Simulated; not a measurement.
Structures of LiZr₂N₃: which is lowest?

Plane-wave DFT with scalar-relativistic PAW potentials, cutoff 420 eV, Γ-centred meshes chosen by cell and gap, Gaussian smearing with energies taken to zero width. Every cell was relaxed (cell and atoms) in a run of its own, within the symmetry of its start. Functional: PBE.

Relaxed structures (starts from databases or built by putting these elements on another compound's sites):
A. P6/mmm, 6 atoms in the computed cell, a = 5.729 Å, c = 2.938 Å; sites (symmetry × multiplicity) Li 6/mmm × 1, Zr -6m2 × 2, N mmm × 3; start: built
B. P6_3/mmc, 12 atoms in the computed cell, a = 3.257 Å, c = 15.875 Å; sites (symmetry × multiplicity) Li -6m2 × 2, Zr 3m. × 4, N -3m. × 2 + 3m. × 4; start: built

Q: Rank them by energy. Could pressure change the order?

A:
| structure | group | E − E(lowest) (meV/atom) | V (Å³/atom) | gap on mesh (eV) |
| --- | --- | --- | --- | --- |
| B | P6_3/mmc | 0.0 | 12.15 | 1.68 |
| A | P6/mmm | 330 | 13.92 | 0.00 |

B is lowest, 330 meV/atom under A. The lowest is also the densest of these, so pressure wouldn't bring one of the others in at first order. Other structures may lie lower than all of these, and vibrations aren't counted.

Time and hardware: of two timed runs behind this (PBE cell relaxation; inputs of 6 to 12 atoms), the shorter needed 71 s of wall time and the longer 83 s, on one thread of Arm Neoverse V2. Launch command: `dft run input.yaml --threads 1 --pin off --max-ram 2560MiB --backend cpu --events-out ev --progress --plain --runs-dir out`. The hosts were shared with other jobs. The program was a development build.
